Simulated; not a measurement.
A run. Input:

Input:
```yaml
crystal:
  lattice:
    - [1.8442953875, 1.0648044384, 6.0282]
    - [-1.8442953875, 1.0648044384, 6.0282]
    - [0.0, -2.1296088768, 6.0282]
  atoms:
    - { symbol: Ga, position: [0.0, 0.0, 0.0] }
    - { symbol: N, position: [0.125, 0.125, 0.125] }
    - { symbol: Sn, position: [0.5, 0.5, 0.5] }
    - { symbol: Si, position: [0.625033, 0.625033, 0.625033] }
kpoints:
  mp_grid: { grid: [8, 8, 8] }
basis: { xc_grid: 2 }
hamiltonian:
  xc: pbe
  pseudopotentials: { paw: { folder: ./paw }, kind: paw }
scf:
  occupations: { method: gaussian, width: 0.05 }
relax:
  f_tol: 0.02
  max_steps: 150
  cell: {}
output: { eigenvalues: true }
```

Output (shortened):

```
basis.fft_grid_basis auto: the FFT boxes are laid along the combinations [[1, 0, -1], [0, 1, -1], [0, 0, 1]] of the cell's own vectors, 3.689, 3.689 and 6.393 …
Pseudopotential: Ga, paw, valence charge 13
Pseudopotential: N, paw, valence charge 5
Pseudopotential: Sn, paw, valence charge 14
Pseudopotential: Si, paw, valence charge 4
Functional definition: PBE
Crystal: 4 atoms, lattice volume = 71.030 Å³
Basis set: ecut = 420 eV, 1413 PW (Γ), FFT grids on a1−a3, a2−a3, a3, exchange–correlation on 50×50×90 points (8 copies of the dense FFT grid, shifted against one another)
Bands: 22, of which v1, the nominal top of the filled ones, is band 18 counted from 1 (17 counted from 0)
Symmetry: 6 space group operations
Space group: R3m (ITA 160), of the structure as read, at distance tolerance 4.1e-5 Å
k-points: 65 of 512 (time reversal used)
SCF 1 converged in 9 iterations: F = -10824.918975 eV  dr2 = 3.25e-8
relax step   1: F+E_penalty+E_count = -10824.91897463 eV  Δ(F+E_penalty+E_count) = +0.000e0 eV  max|allowed force component| = 4.284e0 eV/Å  Δτ_max = 0.0000 Å  P = +11.552 GPa  Ω = 71.030 Å³  (9 SCF iters, dr2 threshold 1.00e-7 eV, accepted)
Crystal: 4 atoms, lattice volume = 75.517 Å³
Basis set: ecut = 420 eV, 1479 PW (Γ), FFT grids on a1−a3, a2−a3, a3, exchange–correlation on 50×50×90 points (8 copies of the dense FFT grid, shifted against one another)
SCF 2 converged in 9 iterations: F = -10825.736827 eV  dr2 = 1.34e-7
relax step   2: F+E_penalty+E_count = -10825.73682728 eV  Δ(F+E_penalty+E_count) = -8.179e-1 eV  max|allowed force component| = 8.157e-1 eV/Å  Δτ_max = 0.1637 Å  P = +2.476 GPa  Ω = 75.517 Å³  energy of the carried Pulay correction = -2.377e-3 eV  (9 SCF …
Crystal: 4 atoms, lattice volume = 77.546 Å³
Basis set: ecut = 420 eV, 1509 PW (Γ), FFT grids on a1−a3, a2−a3, a3, exchange–correlation on 50×50×90 points (8 copies of the dense FFT grid, shifted against one another)
SCF 3 converged in 8 iterations: F = -10825.800828 eV  dr2 = 7.63e-8
relax step   3: F+E_penalty+E_count = -10825.80082842 eV  Δ(F+E_penalty+E_count) = -6.400e-2 eV  max|allowed force component| = 2.526e-1 eV/Å  Δτ_max = 0.0549 Å  P = +0.464 GPa  Ω = 77.546 Å³  energy of the carried Pulay correction = -3.405e-3 eV  (8 SCF …
Crystal: 4 atoms, lattice volume = 77.984 Å³
Basis set: ecut = 420 eV, 1521 PW (Γ), FFT grids on a1−a3, a2−a3, a3, exchange–correlation on 50×50×90 points (8 copies of the dense FFT grid, shifted against one another)
SCF 4 converged in 7 iterations: F = -10825.808622 eV  dr2 = 2.27e-7
relax step   4: F+E_penalty+E_count = -10825.80862242 eV  Δ(F+E_penalty+E_count) = -7.794e-3 eV  max|allowed force component| = 6.372e-2 eV/Å  Δτ_max = 0.0311 Å  P = +0.079 GPa  Ω = 77.984 Å³  energy of the carried Pulay correction = -3.623e-3 eV  (7 SCF …
Crystal: 4 atoms, lattice volume = 77.921 Å³
Basis set: ecut = 420 eV, 1527 PW (Γ), FFT grids on a1−a3, a2−a3, a3, exchange–correlation on 50×50×90 points (8 copies of the dense FFT grid, shifted against one another)
SCF 5 converged in 6 iterations: F = -10825.808990 eV  dr2 = 4.68e-8
relax step   5: F+E_penalty+E_count = -10825.80898988 eV  Δ(F+E_penalty+E_count) = -3.675e-4 eV  max|allowed force component| = 4.302e-2 eV/Å  Δτ_max = 0.0072 Å  P = +0.114 GPa  Ω = 77.921 Å³  energy of the carried Pulay correction = -3.592e-3 eV  (6 SCF …
Crystal: 4 atoms, lattice volume = 78.051 Å³
SCF 6 converged in 6 iterations: F = -10825.809266 eV  dr2 = 2.17e-8
relax step   6: F+E_penalty+E_count = -10825.80926580 eV  Δ(F+E_penalty+E_count) = -2.759e-4 eV  max|allowed force component| = 1.481e-2 eV/Å  Δτ_max = 0.0045 Å  P = -0.025 GPa  Ω = 78.051 Å³  energy of the carried Pulay correction = -3.657e-3 eV  (6 SCF …
Crystal: 4 atoms, lattice volume = 78.051 Å³
Basis set: ecut = 420 eV, 1527 PW (Γ), FFT grids on a1−a3, a2−a3, a3, exchange–correlation on 54×54×90 points (8 copies of the dense FFT grid, shifted against one another)
SCF 7 converged in 8 iterations: F = -10825.814913 eV  dr2 = 1.57e-11
relax step   7: F+E_penalty+E_count = -10825.81491272 eV  Δ(F+E_penalty+E_count) = -5.647e-3 eV  max|allowed force component| = 1.499e-2 eV/Å  Δτ_max = 0.0000 Å  P = +0.073 GPa  Ω = 78.051 Å³  stress off target by 1.01e-1 GPa  SCF on the basis re-selected at …
Crystal: 4 atoms, lattice volume = 78.142 Å³
the search or the solves at the SCF's close seem to have found levels that the self-consistency loop had missed (the run counts 1) …
SCF 8 converged in 6 iterations: F = -10825.814903 eV  dr2 = 6.37e-9
relax step   8: F+E_penalty+E_count = -10825.81490276 eV  Δ(F+E_penalty+E_count) = +9.957e-6 eV  max|allowed force component| = 4.698e-3 eV/Å  Δτ_max = 0.0015 Å  P = -0.003 GPa  Ω = 78.142 Å³  energy of the carried Pulay correction = -4.571e-5 eV  (6 SCF …
Crystal: 4 atoms, lattice volume = 78.142 Å³
SCF 9 converged in 6 iterations: F = -10825.814955 eV  dr2 = 3.50e-11
relax step   9: F+E_penalty+E_count = -10825.81495523 eV  Δ(F+E_penalty+E_count) = -5.247e-5 eV  max|allowed force component| = 4.682e-3 eV/Å  Δτ_max = 0.0000 Å  P = -0.003 GPa  Ω = 78.142 Å³  stress off target by 1.45e-2 GPa  SCF on the basis re-selected at …
SCF converged after 6 iterations
Free energy (F): -10825.814955 eV
Harris-Foulkes:  -10825.814955 eV  (|F-HF|=1.09e-11)
Internal energy: -10825.812503 eV  (E = F + TS)
E sigma→0 (E₀):  -10825.813729 eV
Entropy (-TS):   -0.002453 eV (-0.613 meV/atom)
Fermi energy:    8.287408 eV
--- Per-component energies (eV) ---
  E_band       = -160.150305
  E_kinetic    = 442.768404
  E_local      = -3078.364779  (includes V_loc(G=0)·N_el)
  E_nonlocal   = 110.416212
  E_hartree    = 1686.318495
  E_xc         = -303.223778
  E_vxc        = -256.771838  (∫ρ·V_xc dr)
  E_paw        = -6999.393573  (= ΣΔE_a)
  E_vpaw       = -750.836219  (= ΣTr[D̂ρ^β])
  E_aug_tail   = 0.000994  (compensation charges beyond the density's cutoff)
  E_ewald      = -2684.334477
  E_smearing   = -0.002453  (= −TS)
  E_closure    = 0.000000  (closes the sum)
  Σ components = -10825.814955   (vs F -10825.814955, Δ=0.00e0)
--- Forces (eV/Å), atoms counted from 1 ---
  atom   1  Ga     0.00000000     0.00000000     0.00115281
  atom   2  N      0.00000000     0.00000000    -0.00040672
  atom   3  Sn     0.00000000     0.00000000     0.00393623
  atom   4  Si     0.00000000     0.00000000    -0.00468142
  max |Σ_I F_I| component: 8.98e-7 eV/Å
--- Stress (GPa, compression-positive) ---
        0.002891       0.000000       0.000000
        0.000000       0.002891       0.000000
        0.000000       0.000000      -0.014546
  P = ⅓ Tr σ = -0.0029 GPa (-0.029 kbar)
--- Band table (eV; the first three rows and the last of 65) ---
  k-point 0: bands = ["-13.8191", "-13.8095", "-13.8095", "-13.7409", "-13.7409", "-7.3944", "-6.2198", "-6.2198", "-6.1215", "-6.1215", "-5.9642", "-1.5474", "0.7935", "5.2112", "5.2112", "5.5629", "7.1577", "9.5180", "9.5180", "12.2305", "12.3055", "12.3055"]
  k-point 1: bands = ["-13.8276", "-13.8018", "-13.8009", "-13.7446", "-13.7414", "-7.3123", "-6.2253", "-6.2137", "-6.1254", "-6.1214", "-5.9263", "-1.3964", "0.8802", "4.1036", "5.0576", "6.4545", "7.1823", "8.1629", "9.0572", "11.6511", "12.2199", "12.5907"]
  k-point 2: bands = ["-13.8445", "-13.7848", "-13.7836", "-13.7525", "-13.7421", "-7.1133", "-6.2385", "-6.1999", "-6.1345", "-6.1204", "-5.8091", "-0.9893", "0.9837", "3.2589", "4.7202", "5.8305", "6.2606", "8.2443", "8.2988", "10.8510", "11.5965", "13.0523"]
  k-point 64: bands = ["-13.8189", "-13.8095", "-13.8095", "-13.7409", "-13.7409", "-7.3626", "-6.2199", "-6.2199", "-6.1216", "-6.1216", "-5.9535", "-2.1377", "2.3877", "4.1136", "5.2287", "5.2287", "7.6868", "9.2882", "9.2882", "11.0649", "12.6884", "12.6885"]
--- Relaxed structure (7 steps of the walk, 7 accepted, 2 SCFs on fresh bases) ---
  F+E_penalty+E_count = -10825.81495523 eV   max|allowed force component| = 4.682e-3 eV/Å   (the final SCF, on the basis selected at the relaxed cell)
  cell:  # Å, volume = 78.1419 Å³
    - [1.9052944772151144, 1.1000222793056529, 6.21397134697419]
    - [-1.9052944772151144, 1.1000222793056529, 6.21397134697419]
    - [-5.213287710636754e-18, -2.2000445586113067, 6.21397134697419]
  atoms:
    - { symbol: Ga, position: [0.010969876586595099, 0.010969876586595099, 0.01096987658659511] }
    - { symbol: N, position: [0.11942199842735449, 0.11942199842735449, 0.11942199842735447] }
    - { symbol: Sn, position: [0.4896572254262475, 0.4896572254262475, 0.48965722542624746] }
    - { symbol: Si, position: [0.6299838995598032, 0.6299838995598032, 0.6299838995598032] }
```

Cost: very roughly 90 core-seconds on shared cores.

The start of the workflow was typed in or built on a structure type; neither database checked (COD, Materials Project) lists it. Whether it is the stable phase at ambient conditions was not checked. Symmetry was held in the PBE relaxation; its stability against distortions is not shown here. Its formation energy is positive at this level, so the cell may be metastable or incomplete. Spin–orbit coupling is left out wherever it is not named.

Potentials: the earlier of the program's two PAW sets.

The program is a plane-wave DFT code.
